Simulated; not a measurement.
According to plane-wave PAW LDA, SiO2 in the cubic phase (Fd-3m; Si on 8a, O on 16c) relaxes to a = 7.378 Å. Si has 4 nearest neighbours from 1.60 Å (tetrahedral); O has 2 nearest neighbours from 1.60 Å (linear). Its formation energy from the elements is -2.90 eV/atom, with no fitted shifts.

The Kohn–Sham gap is 5.33 eV (smallest direct gap 5.33 eV). The valence maximum lies at L and the conduction minimum at Γ. The electron mass is 0.61 mₑ (isotropic).

The bulk modulus is 156 GPa. The relaxed-ion elastic constants in GPa are C11 = 195, C12 = 136, C44 = 82.0. The elastic constants imply a Debye temperature near 683 K. Perturbation theory gives ε∞ = 2.09. Born charges are Si +3.47, O -1.74 e. The phonon dispersion is unstable, down to 81i cm⁻¹. Without the LO–TO term the highest mode at Γ lies at 36.15 THz.

This is a known high-temperature phase of the composition, computed here at zero pressure and temperature. Symmetry was held in the LDA relaxation. The references are the lowest solids computed at this level, not always the standard phases (solids in place of the gases).

Potentials: the later of the program's two PAW sets.
